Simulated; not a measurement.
The relaxed structure here is a generated cell of BAs: the first start was made by a random draw of sites in a space group, and the end was not matched to a known phase here, so it may be hypothetical. Known forms of BAs include space group No. 216.

A relaxed structure of BAs. Space group P6₃/mmc (No. 194), NiAs type. All values below come from PBEsol (plane waves to 420 eV, PAW, scalar-relativistic).

Space group P6₃/mmc (No. 194); a = b = 3.150 Å, c = 5.649 Å, α = β = 90.00°, γ = 120.00°

| atom | site | symmetry | x | y | z |
|---|---|---|---|---|---|
| As | 2a | -3m. | 0.0000 | 0.0000 | 0.0000 |
| B | 2c | -6m2 | 0.3333 | 0.6667 | 0.2500 |

- Volume per atom: 12.14 Å³
- Band gap: no gap (metallic)
- Density of states at the Fermi level: about 0.29 states/eV/atom (0.05 eV Fermi–Dirac broadening, 17×17×8 k-mesh)
- Shortest distances: As–B 2.30 Å; As–As 2.82 Å; B–B 3.15 Å
- k-mesh: 17×17×8

No spin polarisation in the result.

The run could not lose the symmetry of its start: the end is stationary, and may be a saddle point rather than a minimum.
